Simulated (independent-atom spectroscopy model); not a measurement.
**X-ray reflectivity of Fe / SiO₂**

Model calculation of the specular X-ray reflectivity by Parratt recursion with Névot-Croce roughness and Henke factors; no beam divergence or background; θ is the grazing angle of incidence, not 2θ. Photon energy 17479.3 eV; layers from the top.

```csv
layer,density (g/cm³),thickness (nm),roughness of its top (nm)
Fe,7.82,10.2,0.39
SiO₂,2.2,substrate,0.98
```

```tsv
θ (°)	log₁₀ R
0.09	-0.02
0.13	-0.06
0.17	-0.18
0.21	-0.60
0.25	-1.71
0.29	-2.10
0.33	-1.86
0.37	-2.13
0.41	-2.77
0.45	-3.14
0.49	-2.92
0.53	-2.98
0.57	-3.28
0.61	-3.64
0.65	-3.73
0.69	-3.73
0.73	-3.84
0.77	-4.05
0.81	-4.24
0.85	-4.33
0.89	-4.42
0.93	-4.54
0.97	-4.69
1.01	-4.82
1.05	-4.93
1.09	-5.04
1.13	-5.16
1.17	-5.29
1.21	-5.41
1.25	-5.52
1.29	-5.64
1.33	-5.76
1.37	-5.88
1.41	-6.00
1.45	-6.12
1.49	-6.25
1.53	-6.37
1.57	-6.49
1.61	-6.62
1.65	-6.74
1.69	-6.87
1.73	-6.99
1.77	-7.12
1.81	-7.25
1.85	-7.38
1.89	-7.51
1.93	-7.65
1.97	-7.78
2.01	-7.92
2.05	-8.05
```

The reflectivity stays below one half from 0.21° on. Away from its ends the grid shows 2 minima deeper than 0.02 in log₁₀ R, and log₁₀ R is -8.1 at 2.05°.
